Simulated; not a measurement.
Starting cell, HgSe (zinc blende):

```xyz
2
Lattice="0.0000 3.0666 3.0666 3.0666 0.0000 3.0666 3.0666 3.0666 0.0000" Properties=species:S:1:pos:R:3 pbc="T T T"
Se     1.5333     1.5333     1.5333
Hg     0.0000     0.0000     0.0000
```

Two-dimensional scan of atom 2 (Hg, nearest neighbour Se at 2.656 Å; its periodic images, 4.3 Å or more away, move with it): u runs along (1.000, 0.000, 0.000), v along (0.000, 1.000, 0.000) (Cartesian). Cell and other atoms are fixed.

Calculation: PBEsol (plane waves to 420 eV, PAW, scalar-relativistic). k mesh 8×8×8 (Γ-centred), Fermi-Dirac smearing 0.05 eV. The energy includes the smearing's −TS. Points where atoms come too close for the PAW data are left out (x in tables, blank in figures). With partly filled bands, energies and forces of such displacements shift with the k mesh and the smearing. At this level the bands of HgSe touch or barely overlap. HgSe was relaxed with its symmetry unable to fall. Spin-orbit coupling is left out, though Hg is heavy. The PAW data are the program's earlier set. The zero of ΔE is the undisplaced structure. Axes are in Å.

Question: Estimate the ΔE (meV/cell) for all points of the grid u = -0.880, -0.440, 0.000, 0.440, 0.880 by v = -0.880, -0.440, 0.000, 0.440, 0.880.

Answer: ΔE (meV/cell), with u across and v down:

```tsv
v \ u	-0.880	-0.440	0.000	0.440	0.880
-0.880	x	2726	1158	2726	x
-0.440	2726	978	293	978	2726
0.000	1158	293	0	293	1158
0.440	2726	978	293	978	2726
0.880	x	2726	1158	2726	x
```

(A displaced cell: forces are minus the slopes of the energy, force constants its curvatures, and phonons follow from these.)
